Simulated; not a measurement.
Bi2EuSe3:
```yaml
crystal:
  lattice:
    - [4.60288, 0.00000, 0.00000]
    - [-2.30144, 3.98621, 0.00000]
    - [0.00000, 0.00000, 9.04343]
  atoms:
    - { symbol: Se, position: [0.33333, 0.66667, 0.66984], spin: 0.0 }
    - { symbol: Bi, position: [0.66667, 0.33333, 0.84408] }
    - { symbol: Se, position: [0.00000, 0.00000, 0.00000] }
    - { symbol: Bi, position: [0.33333, 0.66667, 0.15592] }
    - { symbol: Se, position: [0.66667, 0.33333, 0.33016], spin: 0.0 }
    - { symbol: Eu, position: [0.00000, 0.00000, 0.50000], spin: 6.9 }
```

Relaxed with PBE+D3(BJ). Special points in fractions of this cell's reciprocal vectors: Γ (0.000, 0.000, 0.000); M (0.500, 0.000, 0.000); K (0.333, 0.333, 0.000); A (0.000, 0.000, 0.500); L (0.500, 0.000, 0.500); H (0.333, 0.333, 0.500).

Q: List the band energies nearest the Fermi level at these points for PBE+D3(BJ) (plane waves, PAW).

A: In eV from the Fermi level; about four levels below and three above (degenerate sets whole), none deeper than 8.9 eV; points with the same levels are listed once.

```tsv
k	below	above
Γ ↑	-0.31 -0.20 -0.20 -0.13	0.53 1.73 1.73
M ↑	-0.33 -0.31 -0.25 -0.23	0.57 0.94 1.59
K ↑	-0.32 -0.32 -0.31 -0.30	0.35 0.95 0.95
A ↑	-0.10 -0.05 -0.03 -0.03	0.92 0.92 2.21 2.21
L ↑	-0.32 -0.29 -0.29 -0.16	0.90 0.99 1.98
H ↑	-0.35 -0.33 -0.33 -0.31	1.15 1.19 1.19
Γ ↓	-1.99 -1.85 -0.92 -0.92	0.56 1.71 1.71
M ↓	-2.66 -2.53 -1.87 -0.32	0.68 1.33 1.73
K ↓	-3.18 -3.18 -2.35 -2.35 -2.15	0.36 0.96 0.96
A ↓	-2.24 -1.32 -0.53 -0.53	0.06 1.13 1.13
L ↓	-2.86 -2.84 -2.00 -0.36	0.81 1.26 1.89
H ↓	-3.70 -3.70 -2.83 -2.07 -2.07	1.04 1.19 1.19
```

Space group P-3m1. The cell is a constructed one: Bi2Se3 with one layer a period, intercalated with one Eu a cell; neither database checked (COD, Materials Project) lists it. Its standing as an ambient phase is unchecked. Symmetry was held in the PBE+D3(BJ) relaxation; its stability against distortions is not shown here. The bands are those of the ferromagnetic state. Of 4 collinear orders compared on coarse meshes, two antiferromagnetic ones came out very slightly lower in energy, so ferromagnetic order is not shown to be the ground state. The 4f shell is in the valence, and the state reached may lie above the lowest one. No Hubbard U is applied. The compound may be a true metal, but semilocal functionals without U, or a wrong spin order, can also close a gap. Spin–orbit coupling is left out wherever it is not named.

Potentials: the later of the program's two PAW sets.
